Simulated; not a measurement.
InIr3N (anti-perovskite), relaxed with PBEsol (plane waves, PAW): a = 4.1115 Å, b = 4.1115 Å, c = 4.1115 Å, α = 90.00°, β = 90.00°, γ = 90.00°.

```
Property              Value
--------------------  -----
ΔH_f (eV/atom)         0.51
B₀ by P(V) fit (GPa)    266
K_Hill (GPa)            267
G_Hill (GPa)           41.2
Θ_D (K)                 220
```

**Question.** The same phase is relaxed and computed with r²SCAN in the same code. What are the cell and these values now?

**Answer.** a = b = c = 4.132 Å, α = β = γ = 90.00°.

- ΔH_f (eV/atom) = 0.52
- B₀ by P(V) fit (GPa) = 258
- K_Hill (GPa) = 258
- G_Hill (GPa) = 31.7
- Θ_D (K) = 194

Typed or built starts, not in the databases checked: InIr3N, anti-perovskite. Began spin-polarised and lost the moments: InIr3N, anti-perovskite with PBEsol; InIr3N, anti-perovskite with r²SCAN. Unstable at this level: InIr3N, anti-perovskite with PBEsol. All cells were relaxed under the symmetry of their starts (and spin orders); stability against distortions was not tested throughout. Spin–orbit coupling is left out wherever it is not named.

Potentials: the later of the program's two PAW sets.

The program is a plane-wave DFT code.

Formation energies count from the lowest solids of the elements computed at the same level, not from gases.
